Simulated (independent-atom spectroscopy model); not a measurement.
Peak areas are calculated for a homogeneous solid (computed cross sections, dipole angular factors, TPP-2M paths, tabulated binding energies of the elements, no chemical shifts). The TPP-2M gap parameter is set to 0, which shortens the paths if the solid is an insulator. Listed are full shells bound by more than 14 eV, with kinetic energy above 150 eV and area above 1 % of the strongest (a doublet is listed only if both partners pass the cuts on binding and kinetic energy, and then whole if its stronger partner passes 1 %); Auger lines and the 2s levels of N, O and F are left out, and shallow levels are bands in real solids. Conditions: photon energy 1486.7 eV, 54.7° between source and analyser; density 3.062 g/cm³.

Question: Every element of the compound shows at least one peak. Which elements are present, and in what ratio?

```csv
binding energy (eV),relative intensity
16.8,1.6
18.0,3.9
19.3,0.82
22.7,1.3
63.5,1.5
77.5,21.3
79.8,14.8
102.5,12.9
105.3,9.0
161.3,16.7
172.4,8.2
196.0,9.3
200.0,28.7
202.0,14.7
205.8,4.5
232.3,6.7
270.0,31.3
274.7,3.6
726.6,100.0
740.5,68.2
836.0,51.9
853.0,35.2
1003.0,35.6
1070.8,11.9
1071.0,14.9
1128.0,15.2
1209.0,5.8
1211.0,7.9
```

In this model the signal per atom, relative to the largest, is 1.00 for the peak at 836.0, 0.100 for the peak at 270.0, 0.963 for the peak at 726.6, 0.229 for the peak at 1070.8.

Answer: Cs₂NaLaCl₆. Assignments: 16.8 La 5p3/2, 18.0 Cl 3s, 19.3 La 5p1/2, 22.7 Cs 5s, 63.5 Na 2s, 77.5 Cs 4d5/2, 79.8 Cs 4d3/2, 102.5 La 4d5/2, 105.3 La 4d3/2, 161.3 Cs 4p3/2, 172.4 Cs 4p1/2, 196.0 La 4p3/2, 200.0 Cl 2p3/2, 202.0 Cl 2p1/2, 205.8 La 4p1/2, 232.3 Cs 4s, 270.0 Cl 2s, 274.7 La 4s, 726.6 Cs 3d5/2, 740.5 Cs 3d3/2, 836.0 La 3d5/2, 853.0 La 3d3/2, 1003.0 Cs 3p3/2, 1070.8 Na 1s, 1071.0 Cs 3p1/2, 1128.0 La 3p3/2, 1209.0 La 3p1/2, 1211.0 Cs 3s. Intensity over signal per atom gives La 51.9/1.00 ≈ 52, Cl 31.3/0.100 ≈ 310, Cs 100.0/0.963 ≈ 100, Na 11.9/0.229 ≈ 52, in the ratio 1 : 6 : 2 : 1.
